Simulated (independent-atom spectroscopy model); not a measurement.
## Electron backscattering and penetration of Ag₅PSeO₄

Material: Ag₅PSeO₄, density 6.594 g/cm³ (from a DFT-relaxed cell). Monte Carlo simulation with 6000 electron tracks, free-atom Dirac elastic cross sections and the Joy-Luo stopping power; no straggling, secondaries or channelling.

Input settings:

```yaml
task: "sem"
elements: ["Ag", "P", "Se", "O"]
counts: [5, 1, 1, 4]
density: 6.594   # g/cm^3
beam_energy: [5, 7, 30]   # keV
tilt: 60   # deg
```

Beam tilt 60° from the normal.

```csv
beam (keV),backscatter coefficient,mean exit energy / beam energy,depth holding 99 % of tracks (nm),median deposition depth (nm),radius holding 90 % of exits (nm)
5,0.52,0.77,140,34,84
7,0.53,0.77,230,57,140
30,0.54,0.81,2500,660,1400
```

Run: 0.82 s of CPU time on 1 thread of Intel(R) Xeon(R) Processor @ 2.60GHz (shared host), peak memory 0.87 GiB.
